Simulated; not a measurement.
# Does relaxation matter for the field gradients of Y10Al3Ru?

Start: a refined structure from the COD, taken as it stands.

Space group P6_3/mmc (No. 194); a = 9.5888, c = 9.5942 Å, γ = 120.00°.

| site | Wyckoff | site symmetry | x | y | z |
| --- | --- | --- | --- | --- | --- |
| Y1 | 12k | .m. | 0.2078 | 0.4157 | 0.0591 |
| Y13 | 6h | mm2 | 0.5405 | 0.0809 | 0.2500 |
| Y19 | 2a | -3m. | 0.0000 | 0.0000 | 0.0000 |
| Al | 6h | mm2 | 0.2257 | 0.1128 | 0.2500 |
| Ru | 2c | -6m2 | 0.3333 | 0.6667 | 0.2500 |

One atom of each set is listed.

Method: Kohn–Sham DFT, PBE, plane waves and PAW, scalar-relativistic, 420 eV cutoff, Γ-centred 4×4×4 k-points, Fermi–Dirac smearing 0.05 eV.

The largest force at the start is 0.044 eV/Å. Relaxing the ions at fixed cell moves them by 0.007 Å at most (atom 10, Y) and 0.005 Å rms.

```csv
site,moved (Å),first shell before,first shell after,V_zz before (10²¹ V/m²),η before
Y1,0.007,1 Ru at 2.77 Å,1 Ru at 2.78 Å,-5.10,0.14
Y13,0.000,"2 Al at 3.18 Å, 1 Ru at 3.44 Å, 10 Y at 3.52–3.63 Å","2 Al at 3.18 Å, 1 Ru at 3.44 Å, 10 Y at 3.52–3.63 Å",1.61,0.20
Y19,0.000,"6 Al at 3.04 Å, 6 Y at 3.50 Å","6 Al at 3.04 Å, 6 Y at 3.49 Å",-3.56,0.00
Al,0.000,"10 Y at 3.04–3.51 Å, 2 Al at 3.25 Å","10 Y at 3.04–3.50 Å, 2 Al at 3.25 Å",-1.42,0.55
Ru,0.000,6 Y at 2.77 Å,6 Y at 2.78 Å,8.04,0.00
```

Task: How do the gradients change?

Result: 

| site | V_zz after | η after | change of V_zz |
| --- | --- | --- | --- |
| Y1 | -5.09 | 0.13 | +0.01 |
| Y13 | 1.60 | 0.25 | -0.01 |
| Y19 | -3.59 | 0.00 | -0.03 |
| Al | -1.42 | 0.59 | 0.00 |
| Ru | 7.94 | 0.00 | -0.10 |

The largest change of V_zz is on Ru, from 8.04 to 7.94. In per cent, |V_zz| changes by 0 to +1 on Y, -1 on Ru (all sites that start above 2).

The run finds no gap above 0.1 eV (a metal, or nearly one), so the gradients can move by 10 % or more with the k-mesh. Without spin–orbit coupling (the program notes it for Ru and Y) the gradients can shift by some per cent, and by up to a factor of two, as the program warns. With these PAW files V_zz is typically within 2 to 3 % of all-electron values, but misses above 10 % occur on Ru.

Time and hardware: of two timed runs behind this (inputs of 28 atoms), the shorter took 88 s of wall time and the longer 2.9 min, on 2 threads of Arm Neoverse V1. Launch command: `dft run input.yaml --threads 2 --pin off --max-ram 5120MiB --backend cpu --events-out ev --progress --plain --runs-dir out`. The hosts were shared, and the program was a development build.
